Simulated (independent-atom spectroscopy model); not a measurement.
Model calculation of the angle-resolved photoelectron peak ratio of a uniform film on a substrate, with effective attenuation lengths from TPP-2M inelastic mean free paths (nominal band gaps) corrected for elastic scattering by the single-scattering albedo, Dirac-Hartree-Slater cross sections, magic-angle geometry in the dipole approximation. Angles are from the surface normal. Film Be (1.79 g/cm³) on SiC (3.21 g/cm³), photon energy 9251.7 eV, peaks Be 1s (film) and Si 1s (substrate).

Attenuation lengths: 15.3 nm for the film peak in the film, 12.8 nm for the substrate peak in the film and 11.2 nm in the substrate.

Q: The model is R = R∞·[1 − exp(−d/(L_f cos θ))]/exp(−d/(L_s cos θ)), with L_f and L_s the lengths of the film and substrate peaks in the film, and R∞ = 0.01477 the ratio of the two bulk signals. How thick is the film?

```
emission angle (°)  film/substrate ratio
                 0              0.000483
                10              0.000491
                20              0.000515
                30              0.000560
                40              0.000635
                45              0.000689
                50              0.000761
                55              0.000856
```

A: d = 0.49 nm. At normal emission 1 − exp(−d/L_f) = 0.0315 and exp(−d/L_s) = 0.962, which gives R ≈ 0.000483.
